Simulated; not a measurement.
Notes on CuN

```xyz
2
Lattice="0.0000 2.0867 2.0867 2.0867 0.0000 2.0867 2.0867 2.0867 0.0000" Properties=species:S:1:pos:R:3 pbc="T T T"
Cu    0.0000    0.0000    0.0000
N     2.0867    2.0867    2.0867
```

Level: PBEsol, with U_eff = 5.68 eV on Cu d (all-electron-ortho-atomic projectors), collinear spin; 420 eV; 10×10×10 Γ-centred mesh; fermi-dirac occupations (width 0.1 eV); the program, fixed geometry.

The state carries no moments; the state need not be the lowest.

**Question.** Which element gives electrons and which takes them?

**Answer.** Bader charges in e: Cu +0.88, N -0.88. In the mean Cu gives up most and N takes most.

**Question.** Metal or insulator?

**Answer.** It is a metal, with about 1.3 states/eV a cell as the mean within 0.25 eV of the Fermi level, mostly N p (70 %) and Cu d (23 %).

**Question.** What does the stress say?

**Answer.** The pressure is -3.7 GPa (compression positive), so with the atoms held at these fractions the cell would first shrink.

**Question.** What do density and ELF say about some of the short contacts?

**Answer.** Cu–N at 2.09 Å: least valence density 0.52 e/Å³ and ELF 0.24 there. Both are smooth PAW fields, read partly inside the augmentation spheres.

Origin: a known structure type with other elements, at an estimated volume, so it need not be a known compound.

Run time: the run behind this (2 atoms in its input) took 16 s (wall time) on one thread (processor not recorded). Command: `dft run input.yaml --threads 1 --pin off --max-ram 2560MiB --backend cpu --events-out ev --progress --plain --runs-dir out`. The program was a development build.
